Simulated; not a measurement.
SrHfO$_{3}$:
```cif
data_Hf2O6Sr2
_chemical_formula_sum 'Sr2 Hf2 O6'
_space_group_name_H-M_alt 'P 1'
_space_group_IT_number 1
_cell_length_a 5.78185
_cell_length_b 5.78185
_cell_length_c 5.78185
_cell_angle_alpha 120.772
_cell_angle_beta 120.772
_cell_angle_gamma 88.669
loop_
_space_group_symop_operation_xyz
  'x, y, z'
loop_
_atom_site_label
_atom_site_type_symbol
_atom_site_fract_x
_atom_site_fract_y
_atom_site_fract_z
_atom_site_occupancy
Sr1 Sr 0.25000 0.75000 0.50000 1
Sr2 Sr 0.75000 0.25000 0.50000 1
Hf1 Hf 0.50000 0.50000 0.00000 1
Hf2 Hf 0.00000 0.00000 0.00000 1
O1 O 0.69257 0.19257 0.88514 1
O2 O 0.30743 0.80743 0.11486 1
O3 O 0.19257 0.30743 0.50000 1
O4 O 0.80743 0.69257 0.50000 1
O5 O 0.75000 0.75000 0.00000 1
O6 O 0.25000 0.25000 0.00000 1
```

Relaxed with PBEsol.

Decompose the optical modes at the zone centre into irreducible representations, and say which are infrared and Raman allowed.

Point group 4/mmm: Γ_opt = A1g + A1u + 2A2g + 3A2u + B1g + B1u + 2B2g + 3Eg + 5Eu. Infrared: A2u, Eu. Raman: A1g, B1g, B2g, Eg.

Assign frequencies (DFPT, PBEsol in a plane-wave PAW code; without the LO–TO term).

Eg 79i, Eu 98, Eg 130, B2g 137, A2u 145, Eu 176, Eu 203, A2u 216, A1u 226, B1u 250, Eu 260, A1g 260, Eg 381, B2g 407, Eu 528, A2u 559, B1g 594, A2g 602, A2g 817 cm⁻¹.

Subscripts of B labels follow the axes of the standard setting.

Space group I4/mcm. The first step of the workflow began from a Materials Project structure, measured or hypothetical; the Crystallography Open Database copy checked does not list it. COD files the formula under space group No. 62, 63, 221. Its standing as an ambient phase is unchecked. The cell was relaxed with PBEsol under the symmetry of its start. At this level the phase is dynamically unstable (imaginary phonons). No spin polarisation was allowed. Spin–orbit coupling is left out wherever it is not named.

Potentials: the later of the program's two PAW sets.
